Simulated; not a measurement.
Input file for the unnamed code:

Unnamed-code input:
```yaml
crystal:
  lattice:
    - [4.6561910134, 0.0, 0.0]
    - [0.0, 5.2083020946, 0.0]
    - [0.0, 0.0, 2.9918717102]
  atoms:
    - { symbol: W, position: [0.2592353192, 0.1582531208, 0.5] }
    - { symbol: W, position: [0.7407646808, 0.8417468792, 0.5] }
    - { symbol: W, position: [0.7592353192, 0.3417468792, 0.0] }
    - { symbol: W, position: [0.2407646808, 0.6582531208, 0.0] }
    - { symbol: C, position: [0.0, 0.0, 0.0] }
    - { symbol: C, position: [0.5, 0.5, 0.5] }
kpoints:
  mp_grid: { grid: [9, 8, 14] }
  band_path:
    path:
      - [[0.0, 0.0, 0.0], [0.5, 0.0, 0.0], [0.5, 0.5, 0.0], [0.0, 0.5, 0.0], [0.0, 0.0, 0.0], [0.0, 0.0, 0.5], [0.5, 0.0, 0.5], [0.5, 0.5, 0.5], [0.0, 0.5, 0.5], [0.0, 0.0, 0.5]]  # Γ-X-S-Y-Γ-Z-U-R-T-Z
      - [[0.5, 0.0, 0.0], [0.5, 0.0, 0.5]]  # X-U
      - [[0.0, 0.5, 0.0], [0.0, 0.5, 0.5]]  # Y-T
      - [[0.5, 0.5, 0.0], [0.5, 0.5, 0.5]]  # S-R
    npoints: 9
basis: { xc_grid: 2 }
hamiltonian:
  xc: lda
  pseudopotentials: { kind: paw }
scf:
  n_extra_bands: 12
  convergence: { dr2_threshold: 0.0000000001 }
  occupations: { method: gaussian, width: 0.05 }
checkpoint: { write: metal.run }
output:
  forces: true
  stress: true
  eigenvalues: true
  cutoff_correction: 700 eV
  dos:
    e_range: [-15.0, 12.0]
    de: 0.05
    nscf_kmesh: { grid: [13, 12, 21] }
    projected: { site_lists: { cell: [C, W] } }
```

Output (shortened):

```
Pseudopotentials: kind: paw
Pseudopotential: W, paw, valence charge 14
Pseudopotential: C, paw, valence charge 4
Functional definition: SPW92
Crystal: 6 atoms, lattice volume = 72.555 Å³
Basis set: ecut = 420 eV, 1403 PW (Γ), exchange–correlation on 64×72×40 points (8 copies of the dense FFT grid, shifted against one another)
Bands: 44, of which v1, the nominal top of the filled ones, is band 32 counted from 1 (31 counted from 0)
Symmetry: 8 space group operations
Space group: Pnnm (ITA 58), of the structure as read, at distance tolerance 4.2e-5 Å
k-points: 200 of 1008
PAW frozen core: W, regenerated for the run's functional, and the local potential with it
PAW frozen core: C, regenerated for the run's functional, and the local potential with it
Initial wavefunctions: pseudopotential atomic-orbital guess
Eigensolver: davidson
Functional: x = slater, c = lda
SCF iter   1: F=—  HF=-41005.966796 eV  |F-HF|=—  |Δ(HF+E_count)|=         —  Δρ=8.87e-3  dr2=3.57e-2  ethr=1.77e-3  ⟨swp⟩=5.9  Hψ=35731  notcnv=0  defer=88
all-band conjugate gradients solve this SCF's bands
preconditioner: auto → Kerker (q_TF=auto, 2.672 Å⁻¹)
SCF iter   2: F=—  HF=-41005.961065 eV  |F-HF|=—  |Δ(HF+E_count)|=   5.73e-3  Δρ=5.13e-3  dr2=1.19e-2  ethr=5.58e-5  ⟨swp⟩=1.0  Hψ=10407  notcnv=0  defer=469
SCF iter   3: F=—  HF=-41005.958400 eV  |F-HF|=—  |Δ(HF+E_count)|=   2.67e-3  Δρ=4.77e-4  dr2=1.09e-4  ethr=1.87e-5  ⟨swp⟩=2.0  Hψ=10927  notcnv=0  defer=469
SCF iter   4: F=—  HF=-41005.958388 eV  |F-HF|=—  |Δ(HF+E_count)|=   1.14e-5  Δρ=8.41e-5  dr2=4.45e-6  ethr=1.70e-7  ⟨swp⟩=2.2  Hψ=9996  notcnv=0  defer=469
SCF iter   5: F=—  HF=-41005.958386 eV  |F-HF|=—  |Δ(HF+E_count)|=   2.62e-6  Δρ=1.91e-5  dr2=3.30e-7  ethr=6.95e-9  ⟨swp⟩=2.1  Hψ=10491  notcnv=0  defer=469
SCF iter   6: F=—  HF=-41005.958386 eV  |F-HF|=—  |Δ(HF+E_count)|=   9.69e-8  Δρ=3.34e-6  dr2=1.06e-8  ethr=5.16e-10  ⟨swp⟩=2.0  Hψ=10286  notcnv=0  defer=469
SCF iter   7: F=—  HF=-41005.958386 eV  |F-HF|=—  |Δ(HF+E_count)|=   2.47e-9  Δρ=6.19e-7  dr2=2.47e-10  ethr=1.66e-11  ⟨swp⟩=2.0  Hψ=11050  notcnv=0  defer=469
SCF iter   8: F=-41005.958386 eV  HF=-41005.958386 eV  |F-HF|=1.46e-11  |Δ(HF+E_count)|=  7.28e-12  Δρ=1.13e-7  dr2=6.10e-12  ethr=1.00e-12  ⟨swp⟩=9.8  Hψ=35387  notcnv=0
SCF 1 converged in 8 iterations: F = -41005.958386 eV  dr2 = 6.10e-12
NSCF: frozen V_eff on 112 k-points
NSCF: frozen V_eff on 539 k-points
SCF converged after 8 iterations
Free energy (F): -41005.958386 eV
Harris-Foulkes:  -41005.958386 eV  (|F-HF|=1.46e-11)
Internal energy: -41005.955517 eV  (E = F + TS)
E sigma→0 (E₀):  -41005.956951 eV
Entropy (-TS):   -0.002869 eV (-0.478 meV/atom)
Estimated correction to a cutoff of 700 eV: -0.012163 eV
Fermi energy:    21.986031 eV
--- Per-component energies (eV) ---
  E_band       = -289.118345
  E_kinetic    = 1997.456850
  E_local      = -2587.003692  (includes V_loc(G=0)·N_el)
  E_nonlocal   = 79.705198
  E_hartree    = 919.707605
  E_xc         = -1161.694906
  E_vxc        = -1082.190543  (∫ρ·V_xc dr)
  E_paw        = -33422.423293  (= ΣΔE_a)
  E_vpaw       = -536.501096  (= ΣTr[D̂ρ^β])
  E_aug_tail   = -0.000247  (compensation charges beyond the density's cutoff)
  E_ewald      = -6832.961308
  E_core_change = 1.258277  (= ΣΔE_core)
  E_smearing   = -0.002869  (= −TS)
  E_closure    =  0.000000  (closes the sum)
  Σ components = -41005.958386   (vs F -41005.958386, Δ=0.00e0)
  [band-id]    e_kinetic+e_local+e_nonlocal+2·e_hartree+e_vxc+e_vpaw+e_augmentation_tail = -289.118321   (vs E_band -289.118345, Δ=2.42e-5)
--- Forces (eV/Å), atoms counted from 1 ---
  atom   1  W      0.00001954    -0.00001333     0.00000000
  atom   2  W     -0.00001954     0.00001333     0.00000000
  atom   3  W      0.00001954     0.00001333     0.00000000
  atom   4  W     -0.00001954    -0.00001333     0.00000000
  atom   5  C      0.00000000     0.00000000     0.00000000
  atom   6  C      0.00000000     0.00000000     0.00000000
  max |Σ_I F_I| component: 0.0 eV/Å
--- Stress (GPa, compression-positive) ---
        0.010565       0.000000       0.000000
        0.000000       0.008245       0.000000
        0.000000       0.000000       0.008732
  P = ⅓ Tr σ = 0.0092 GPa (0.092 kbar)
  The stress holds the Pulay correction. Without it, at fixed plane waves, as pw.x and ABINIT print it: P = -0.2162 GPa
  The stress includes an estimate of the error left by incomplete SCF convergence (largest component  0.0000 GPa; it does not cover the PAW one-centre terms).
--- Band table (eV; the first three rows and the last of 200) ---
  k-point 0: bands = ["-52.4618", "-52.3850", "-52.3701", "-52.3697", "-17.4173", "-16.9888", "-16.9884", "-16.8719", "-16.7228", "-16.6817", "-16.5080", "-16.4587", "-16.4287", "-16.3972", "-16.2513", "-16.1970", "7.1601", "10.2244", "13.3327", "13.8083", "15.4942", "15.8236", "15.8929", "17.0780", "17.2366", "18.5991", "20.0262", "20.3142", "20.3318", "20.6415", "20.7017", "20.9558", "21.1792", "21.3969", "21.8584", "23.9102", "24.4643", "24.6978", "25.3369", "25.4363", "26.4704", "26.5805", "26.6682", "27.3620"]
  k-point 1: bands = ["-52.4597", "-52.3838", "-52.3703", "-52.3689", "-17.4065", "-16.9812", "-16.9808", "-16.8656", "-16.7383", "-16.6887", "-16.5292", "-16.4806", "-16.4491", "-16.4084", "-16.2539", "-16.2003", "7.2433", "10.2309", "13.4465", "13.9293", "15.2264", "15.9286", "16.0465", "17.0950", "17.2194", "18.3452", "20.0043", "20.0174", "20.4663", "20.6194", "20.7212", "20.7347", "21.0752", "21.2363", "22.4042", "23.8982", "24.3880", "24.8166", "25.5818", "25.6688", "26.4344", "26.6622", "26.6780", "27.3447"]
  k-point 2: bands = ["-52.4535", "-52.3805", "-52.3709", "-52.3667", "-17.3749", "-16.9624", "-16.9583", "-16.8482", "-16.7783", "-16.7103", "-16.5868", "-16.5411", "-16.5189", "-16.4275", "-16.2625", "-16.2105", "7.4808", "10.2362", "13.7712", "14.2666", "14.8209", "16.0177", "16.3514", "16.9750", "17.1611", "18.0378", "19.5820", "19.6553", "19.9332", "20.3783", "20.5004", "21.0639", "21.3476", "21.6015", "22.8469", "23.8362", "24.2643", "25.0782", "25.8573", "26.2190", "26.4632", "26.6658", "27.2535", "27.4066"]
  k-point 199: bands = ["-52.3820", "-52.3820", "-52.3709", "-52.3709", "-17.2997", "-17.2997", "-17.1240", "-17.1240", "-16.7171", "-16.7171", "-16.6518", "-16.6518", "-16.5163", "-16.5163", "-16.3119", "-16.3119", "9.2009", "9.2009", "14.6599", "14.6599", "15.5396", "15.5396", "15.9816", "15.9816", "18.0891", "18.0891", "18.1878", "18.1878", "20.8660", "20.8660", "21.6838", "21.6838", "23.0145", "23.0145", "24.5870", "24.5870", "24.7282", "24.7282", "25.4442", "25.4442", "26.8365", "26.8365", "27.6444", "27.6444"]
  band table: 44 of 44 bands, residual norms ≤ 1.0e-3 eV
```

Cost: roughly 2.2 core-minutes on shared cores.

The workflow started from a Materials Project entry (that database holds measured and hypothetical structures alike); the Crystallography Open Database copy checked does not list it. Whether it is the stable phase at ambient conditions was not checked. Symmetry was held in the LDA relaxation; of distortions, only those at the zone centre were tested. The run is not spin-polarised. Scalar-relativistic: spin–orbit coupling is off unless named, which matters more the heavier the elements.

Potentials: the later of the program's two PAW sets.

The unnamed code is a plane-wave DFT program.
